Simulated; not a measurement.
Ag2O:
Space group Pn-3m, origin choice 1 (No. 224); a = b = c = 4.757 Å, α = β = γ = 90.00°

| atom | site | symmetry | x | y | z |
|---|---|---|---|---|---|
| Ag | 4c | .-3m | 0.7500 | 0.7500 | 0.7500 |
| O | 2a | -43m | 0.0000 | 0.0000 | 0.0000 |

Relaxed with r²SCAN. Independent-particle spectrum: no excitons, no local fields, no scissors shift; 0.1 eV broadening; ε₁ of the summed bands alone.

Q: Tabulate the dielectric function from DFT-r²SCAN with PAW potentials.

A: 

| E (eV) | ε₁ xx | ε₂ xx |
|---|---|---|
| 0.0 | 6.24 | 0.00 |
| 0.3 | 6.26 | 0.00 |
| 0.6 | 6.34 | 0.01 |
| 0.9 | 6.47 | 0.02 |
| 1.2 | 6.68 | 0.03 |
| 1.5 | 6.99 | 0.04 |
| 1.8 | 7.43 | 0.07 |
| 2.1 | 8.11 | 0.13 |
| 2.4 | 9.46 | 0.34 |
| 2.7 | 10.64 | 2.00 |
| 3.0 | 12.51 | 3.70 |
| 3.3 | 11.32 | 8.40 |
| 3.6 | 6.86 | 13.87 |
| 3.9 | 1.80 | 9.20 |
| 4.2 | 2.44 | 6.44 |
| 4.5 | 3.20 | 9.06 |
| 4.8 | -1.65 | 7.49 |
| 5.1 | -0.15 | 4.14 |
| 5.4 | 0.60 | 4.39 |
| 5.7 | 0.39 | 4.52 |
| 6.0 | 0.25 | 3.99 |
| 6.3 | 0.35 | 3.62 |
| 6.6 | 0.38 | 3.42 |
| 6.9 | 0.38 | 3.36 |
| 7.2 | 0.39 | 3.61 |
| 7.5 | -0.48 | 2.80 |
| 7.8 | 0.33 | 2.46 |
| 8.1 | -0.22 | 2.73 |
| 8.4 | -0.23 | 2.04 |
| 8.7 | 0.15 | 1.84 |
| 9.0 | 0.27 | 1.76 |
| 9.3 | 0.34 | 1.73 |
| 9.6 | 0.50 | 1.67 |
| 9.9 | 0.43 | 1.70 |
| 10.2 | 0.46 | 1.61 |
| 10.5 | 0.49 | 1.55 |
| 10.8 | 0.46 | 1.51 |
| 11.1 | 0.57 | 1.31 |
| 11.4 | 0.76 | 1.48 |
| 11.7 | 0.68 | 1.51 |
| 12.0 | 0.56 | 1.55 |

With all bands, ε∞ without local fields is 6.58. DFPT, with local fields, gives 6.33.

Symmetry was held in the r²SCAN relaxation; of distortions, only those at the zone centre were tested. No spin polarisation was allowed. Scalar-relativistic: spin–orbit coupling is off unless named, which matters more the heavier the elements.

Potentials: the later of the program's two PAW sets.
